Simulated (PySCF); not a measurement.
Data sheet of C5H10O (SMILES C[C@H]1CCOC1)

**Molecular properties.** Dipole moment: 1.81 D (B3LYP/def2-TZVP, PySCF) [1]. Dipole moment: 1.73 D (PBE/def2-TZVP, PySCF) [1]. Highest occupied level: -6.81 eV (B3LYP/def2-TZVP, PySCF) [1]. Highest occupied level: -5.46 eV (PBE/def2-TZVP, PySCF) [1]. Mean static polarisability: 62.9 bohr³ (B3LYP/def2-TZVP, PySCF) [1]. Mean static polarisability: 64.8 bohr³ (PBE/def2-TZVP, PySCF) [1]. Orbital gap: 7.58 eV (B3LYP/def2-TZVP, PySCF) [1]. Orbital gap: 5.76 eV (PBE/def2-TZVP, PySCF) [1].

[1] gas phase, geometry r2SCAN-D4/def2-SVP.

Levels differ between rows, so values are not all on one footing.
